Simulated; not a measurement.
With the unnamed program at the LDA level (PAW), ZrIr3 in the Cu3Au type structure (Pm-3m) relaxes to a = 3.911 Å. Ir has 12 nearest neighbours from 2.77 Å (cuboctahedral). Against the elements it lies at -0.75 eV/atom, with no fitted shifts.

Electronic character: metallic (no gap).

An equation-of-state fit gives a bulk modulus of 312 GPa. The relaxed-ion elastic constants in GPa are C11 = 463, C12 = 238, C44 = 228. The elastic constants imply a Debye temperature near 410 K. The highest mode at Γ lies at 26.7 meV.

The workflow started from a Materials Project entry (that database holds measured and hypothetical structures alike); the Crystallography Open Database files this formula in space group No. 221, but the cells were not matched. Its standing as an ambient phase is unchecked. The LDA relaxation kept the symmetry of its start; of distortions, only those at the zone centre were tested. The run is not spin-polarised. As this level gives no gap, shear constants depend on the k-mesh and smearing (Fermi–Dirac, 0.1 eV here). The references are the lowest solids computed at this level, not always the standard phases. Scalar-relativistic: spin–orbit coupling is off unless named, which matters more the heavier the elements.

Potentials: the later of the program's two PAW sets.
